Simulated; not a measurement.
## MgInGaO₄: computed property card

MgInGaO4:
```
CELL_PARAMETERS angstrom
      1.67200     0.96533     8.43274
     -1.67200     0.96533     8.43274
      0.00000    -1.93066     8.43274
ATOMIC_POSITIONS crystal
  In 0.99797 0.99797 0.99797
  Ga 0.21237 0.21237 0.21237
  Mg 0.78447 0.78447 0.78447
  O  0.13509 0.13509 0.13509
  O  0.87603 0.87603 0.87603
  O  0.28858 0.28858 0.28858
  O  0.70548 0.70548 0.70548
```

Space group R3m (No. 160); conventional cell a = b = 3.3440 Å, c = 25.2982 Å, α = β = 90.00°, γ = 120.00°.

Method: PBEsol in a plane-wave PAW code. The cell and atoms are relaxed at this level. Other levels are named where they apply.

Cell and energy:

* **Volume per atom**: 11.67 Å³
* **Density**: 5.55 g/cm³
* **Formation energy from the elements (no fitted shifts)**: -2.03 eV/atom

Electronic structure:

- Band gap: 2.07 eV (indirect)
- Valence-band maximum: on the Γ–S0 line, 36 % of the way from Γ (k = -0.125, -0.005, 0.120 in fractions of the reciprocal vectors)
- Conduction-band minimum: at Γ
- Smallest direct gap on the standard path: 2.21 eV
- Electron effective mass: 0.24 mₑ (isotropic)
- Hole effective mass: 1.3, 4.1, 15 mₑ (principal values)

Mechanics:

* **Elastic constants (relaxed ions, GPa)**: C11 = 242, C12 = 133, C13 = 111, C14 = -10.2, C33 = 238, C44 = 67.2
* **Mechanical stability**: stable (all eigenvalues of C positive)
* **Hill bulk and shear moduli**: 159 and 61.0 GPa
* **Young's modulus**: 162 GPa
* **Poisson's ratio**: 0.33
* **Debye temperature from the elastic constants**: 488 K
* **Piezoelectric stress constants (proper, relaxed ions, C/m²)**: e15 = e24 = 0.19, e16 = e21 = -0.22, e22 = 0.22, e31 = e32 = 0.24, e33 = -0.83

Dielectric response:

* **Electronic dielectric constant ε∞ (DFPT)**: 4.15 (xx = yy), 3.93 (zz)
* **Static dielectric constant ε0 (ions relaxed, cell fixed)**: 9.40 (xx = yy), 11.3 (zz)
* **Born charges (a third of the trace)**: In +3.18, Ga +2.92, Mg +1.99, O -2.10 to -1.91 e

Phonons:

- Highest zone-centre frequency (without LO–TO term) = 645 cm⁻¹
- Zone-centre stability = no imaginary mode at Γ

The cell is a constructed one: a structure type filled with these elements; neither database checked (COD, Materials Project) lists it. Its standing as an ambient phase is unchecked. The PBEsol relaxation kept the symmetry of its start. Signs of piezoelectric constants follow the polarity of the cell as given. The references are the lowest solids computed at this level, not always the standard phases (solids in place of the gases). Scalar-relativistic: spin–orbit coupling is off unless named, which matters more the heavier the elements.

Potentials: the earlier of the program's two PAW sets. The files were generated under PBE; for other functionals the program regenerates the frozen cores, and for LDA and PBEsol the local potential too.
